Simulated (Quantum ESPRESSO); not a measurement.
## Quadrupole interaction in SiO2 (changed cell)

```yaml
crystal:
  lattice:
    - [5.01838, 0.00000, 0.00000]
    - [-2.50919, 4.34604, 0.00000]
    - [0.00000, 0.00000, 8.72966]
  atoms:
    - { symbol: Si, position: [0.66667, 0.33333, 0.93547] }
    - { symbol: Si, position: [0.33333, 0.66667, 0.43547] }
    - { symbol: Si, position: [0.66667, 0.33333, 0.56453] }
    - { symbol: Si, position: [0.33333, 0.66667, 0.06453] }
    - { symbol: O, position: [0.00000, 0.40936, 0.00000] }
    - { symbol: O, position: [0.59064, 0.00000, 0.50000] }
    - { symbol: O, position: [0.59064, 0.59064, 0.00000] }
    - { symbol: O, position: [0.00000, 0.59064, 0.50000] }
    - { symbol: O, position: [0.40936, 0.00000, 0.00000] }
    - { symbol: O, position: [0.40936, 0.40936, 0.50000] }
    - { symbol: O, position: [0.66667, 0.33333, 0.75000] }
    - { symbol: O, position: [0.33333, 0.66667, 0.25000] }
```
The cell was made here from a computed Materials Project entry: strained by +2 % along the unique axis and by -1 % across it, atoms relaxed (PBE without dispersion, pw.x of a modified build of Quantum ESPRESSO, symmetry kept). The parent is SiO2 in P6₃22; whether this form has been observed was not checked. Stability against distortions was not tested.

Convention: |Vzz| is the largest principal value, η_Q = (Vxx − Vyy)/Vzz, |C_Q| = |eQVzz/h|. Cores are frozen. Against all-electron runs on small test molecules, this scheme's |Vzz| missed by −2 to +6 % on O. The structure is static (0 K, no zero-point motion).

Quadrupole moments taken as inputs (sizes, barn, from the tables of PySCF and pymatgen): ¹⁷O 0.0256.

What do the calculations give at each independent site (field gradients by PBE PAW (JTH datasets; density from pw.x of Quantum ESPRESSO, gradients reconstructed from it by a script), 22.5 Ha, k-mesh 5×5×3 through Γ)?


```json
[
 {"site": "Si (atoms 1, 2, 3, 4)", "site symmetry": "3", "Vzz (10²¹ V/m²)": "under 0.2", "η_Q": "–", "∣C_Q∣ (MHz)": "–"},
 {"site": "O1 (atoms 5, 6, 7, 8, 9, 10)", "site symmetry": "2", "Vzz (10²¹ V/m²)": "9.49", "η_Q": "0.15", "∣C_Q∣ (MHz)": "5.87 (¹⁷O)"},
 {"site": "O2 (atoms 11, 12)", "site symmetry": "32", "Vzz (10²¹ V/m²)": "10.48", "η_Q": "0.00", "∣C_Q∣ (MHz)": "6.49 (¹⁷O)"}
]
```
